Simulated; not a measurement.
Ce:
```
CELL_PARAMETERS angstrom
      0.00000     2.36589     2.36589
      2.36589     0.00000     2.36589
      2.36589     2.36589     0.00000
ATOMIC_POSITIONS crystal
  Ce 0.00000 0.00000 0.00000
```

Relaxed with PBE.

### Question
Which orbitals make up the states near the Fermi level in DFT-PBE with PAW potentials?

### Answer
Within 0.5 eV of the Fermi level: Ce 4f 81 %, Ce 5d 15 %. Projections are on Löwdin-orthogonalised atomic valence shells; empty p or d shells of many metals are not among them.

### Question
Tabulate the density of states.

### Answer
States/eV per cell of 1 atom, in 0.25 eV bins, energy from the Fermi level.

```tsv
E (eV)	total	Ce 4f	Ce 5d	Ce 6s
-3.05	0.00	0.00	0.00	0.00
-2.80	0.07	0.00	0.05	0.01
-2.55	0.22	0.00	0.17	0.03
-2.30	0.35	0.01	0.28	0.04
-2.05	0.69	0.03	0.55	0.07
-1.80	1.20	0.07	0.93	0.12
-1.55	1.82	0.17	1.34	0.20
-1.30	2.49	0.34	1.78	0.23
-1.05	1.91	0.38	1.29	0.14
-0.80	1.18	0.33	0.74	0.06
-0.55	2.21	0.96	1.11	0.07
-0.30	2.51	1.37	0.98	0.07
-0.05	2.03	1.33	0.54	0.10
0.20	4.49	3.69	0.58	0.15
0.45	11.86	11.32	0.43	0.05
0.70	17.86	16.60	1.01	0.13
0.95	13.76	12.98	0.69	0.06
1.20	3.59	2.60	0.91	0.03
```

Space group Fm-3m (fcc (Cu type)). The PBE relaxation kept the symmetry of its start. The workflow began spin-polarised and lost its moments. The volume lies over 15 % below that of γ-Ce, the fcc phase with local 4f moments: this non-magnetic cell resembles the collapsed fcc phase, α-Ce. The 4f shell is in the valence. No Hubbard U is applied. Spin–orbit coupling is left out wherever it is not named.

Potentials: the later of the program's two PAW sets.
